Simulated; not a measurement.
Polymorphs of TmI4

These are results of DFT PBE, scalar-relativistic, plane waves, PAW, and for the lanthanide a 4f-in-core norm-conserving potential, not measurements. All cells share a 690 eV cutoff and Γ-centred k meshes spaced at most about 0.3 Å⁻¹ (about 0.25 or finer for metals, 2π included). No spin polarisation.

Formation energies are uncorrected and refer to the elements' standard structures at the same level.

All energies are static (0 K, no zero-point motion). The comparison covers the computed candidates alone. No dispersion correction is applied, so the spacing and binding between layers, chains or molecules are poorly described (Cmmm, Ccce, Fm-3m, P-43m), and this can change margins and order among such cells. Spin–orbit coupling, which can matter for I, is left out. In Cmmm, P-43m an odd number of valence electrons (the lanthanide is held trivalent, its 4f shell in the core) allows no gap without spin; another valence of the lanthanide, a larger cell or a magnetic state could open one. The reference form of I is held partly by dispersion forces, which this level lacks.

Invented guesses were relaxed alike, and ends that match in structure were merged. ΔE counts from the first row. Coordination counts I atoms around Tm (those within 1.25 times the shortest such distance or 1.15 times the sum of covalent radii, 1.27 where that leaves under three; a plus sign parts nearer from farther groups). The ends were matched against large subsets of the Crystallography Open Database and the Materials Project, so a missing match doesn't prove that a structure is unreported.

```json
{"#": "1", "reached from": "OsCl4 type (Cmmm)", "type and space group": "Cmmm (No. 65)", "atoms": "5", "Å³/atom": "48.6", "coordination": "Tm 6", "ΔE (meV/atom)": "0", "gap on mesh (eV)": "0.00", "in databases": "no match"}
{"#": "2", "reached from": "Sn4Pt type (Ccce)", "type and space group": "Ccce (No. 68)", "atoms": "10", "Å³/atom": "44.4", "coordination": "Tm 4+4", "ΔE (meV/atom)": "34", "gap on mesh (eV)": "0.00", "in databases": "no match"}
{"#": "3", "reached from": "random cell", "type and space group": "Fm-3m (No. 225)", "atoms": "10", "Å³/atom": "79.0", "coordination": "Tm 4", "ΔE (meV/atom)": "137", "gap on mesh (eV)": "0.00", "in databases": "no match"}
{"#": "4", "reached from": "SnI4 type (P-43m)", "type and space group": "P-43m (No. 215)", "atoms": "5", "Å³/atom": "54.3", "coordination": "Tm 4", "ΔE (meV/atom)": "156", "gap on mesh (eV)": "0.00", "in databases": "no match"}
```

The lowest: Space group Cmmm (No. 65), orthorhombic, a = 10.699 Å, b = 11.276 Å, c = 4.025 Å. Around Tm lie 6 I at 2.98–2.99 Å; I on a site of symmetry m2m is surrounded by 2 Tm at 2.98 Å; I on a site of symmetry 2mm is surrounded by 1 Tm at 2.99 Å. Its energy over the elements is −0.97 eV/atom. It lies below the elements, which doesn't yet make it stable against other compounds or structures. An observed structure of this formula, if there is one, may be missing.

```
Tm I
1.0
     5.34940   -5.63813    0.00000
     5.34940    5.63813    0.00000
     0.00000    0.00000    4.02516
Tm I
1 4
Cartesian
  0.0000 0.0000 0.0000
  5.3494 -3.4388 2.0126
  5.3494 3.4388 2.0126
  2.9938 0.0000 0.0000
  7.7050 0.0000 0.0000
```

The second: Space group Ccce (No. 68), orthorhombic, a = 7.427 Å, b = 17.036 Å, c = 7.012 Å. Tm is surrounded by 4 I at 3.01 Å and 4 I at 3.39 Å; around I lie 1 Tm at 3.01 Å and 1 Tm at 3.39 Å. Counting I atoms around Tm, the first has Tm 6 and the second has Tm 4+4. Cells relaxed within their symmetry can be saddle points. Some structure types and database cells were kept out of the candidates from the start, so a known form may be missing.

The lanthanide is trivalent by construction, without f bands, f moments or other valences. The reference runs of the other elements, and any phases without the lanthanide, used 420 eV, which shifts energies against them by under 10 meV/atom. The lanthanide's reference is the lowest of its hcp, dhcp and fcc cells.
